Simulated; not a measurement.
MgBr2:
```
MgBr2
1.0
    3.88319     0.00000     0.00000
   -1.94159     3.36294     0.00000
    0.00000     0.00000     7.27236
Mg Br
1 2
Direct
  0.00000   0.00000   0.00000
  0.33333   0.66667   0.20723
  0.66667   0.33333   0.79277
```

Relaxed with PBE. Special points in fractions of this cell's reciprocal vectors: Γ (0.000, 0.000, 0.000); M (0.500, 0.000, 0.000); K (0.333, 0.333, 0.000); A (0.000, 0.000, 0.500); L (0.500, 0.000, 0.500); H (0.333, 0.333, 0.500).

Task: List the band energies nearest the valence-band maximum at these points for PBE (plane waves, PAW).

Result: In eV from the valence-band maximum; about four levels below and three above (degenerate sets whole), none deeper than 8.9 eV; points with the same levels are listed once.

| k | below | above |
|---|---|---|
| Γ | -0.33 -0.33 -0.18 0.00 0.00 | 4.47 6.10 8.66 |
| M | -1.17 -1.06 -0.51 -0.37 | 5.47 6.82 7.43 |
| K | -2.18 -2.18 -1.58 -0.62 -0.62 | 6.20 8.60 8.60 |
| A | -0.32 -0.32 -0.01 -0.01 | 5.21 5.99 8.22 |
| L | -1.04 -1.00 -0.51 -0.40 | 5.39 6.74 7.46 |
| H | -2.25 -2.25 -1.63 -0.49 -0.49 | 6.49 7.83 7.83 |

Space group P-3m1 (CdI2 type). The first step of the workflow began from a Materials Project structure, measured or hypothetical; the Crystallography Open Database files this formula in space group No. 164, but the cells were not matched. Its standing as an ambient phase is unchecked. Symmetry was held in the PBE relaxation; whether a distortion lowers the energy is not shown. The volume lies over 15 % above that of the usual cell of this phase: another minimum, or an error of the functional. A crystal of weakly bound layers computed without a dispersion correction: the cell and the soft elastic constants depend strongly on that. Spin–orbit coupling is left out wherever it is not named.

Potentials: the later of the program's two PAW sets.
